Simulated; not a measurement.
The relaxed structure here is a generated cell of Sb: the first start was made by placing the elements on the sites of a structure type, and the end was not matched to a known phase here, so it may be hypothetical. Known forms of Sb include space group No. 166.

The end point of a relaxation of Sb. All values below come from PBEsol (plane waves to 420 eV, PAW, scalar-relativistic).

```cif
data_Sb2
_chemical_formula_sum 'Sb2'
_space_group_name_H-M_alt 'P 1'
_space_group_IT_number 1
_cell_length_a 4.37371
_cell_length_b 4.37371
_cell_length_c 4.37371
_cell_angle_alpha 120.449
_cell_angle_beta 120.449
_cell_angle_gamma 89.224
loop_
_space_group_symop_operation_xyz
  'x, y, z'
loop_
_atom_site_label
_atom_site_type_symbol
_atom_site_fract_x
_atom_site_fract_y
_atom_site_fract_z
_atom_site_occupancy
Sb1 Sb 0.76989 0.76989 0.00000 1
Sb2 Sb 0.23011 0.23011 0.00000 1
```

Find the space group and the Wyckoff positions (tolerance 0.01 Å).

Space group I4/mmm (No. 139); a = b = 4.3440 Å, c = 6.2271 Å, α = β = γ = 90.00°

| atom | site | symmetry | x | y | z |
|---|---|---|---|---|---|
| Sb | 4e | 4mm | 0.0000 | 0.0000 | 0.2301 |

Give the shortest distances between elements (the closest pairs, up to four, under 3.6 Å).

Sb–Sb 2.87 Å.

| Item | Value |
|---|---|
| Volume per atom | 29.38 Å³ |
| Density | 6.88 g/cm³ |
| Band gap | no gap (metallic) |
| Density of states at the Fermi level | about 0.23 states/eV/atom (0.05 eV Fermi–Dirac broadening, 15×15×15 k-mesh) |

No spin polarisation in the result.

The run could not lose the symmetry of its start: the end is stationary, and may be a saddle point rather than a minimum.

It was reached from a disturbed copy of a Pm-3m (No. 221) cell (simple cubic type), against which it lies -0.02 eV/atom.
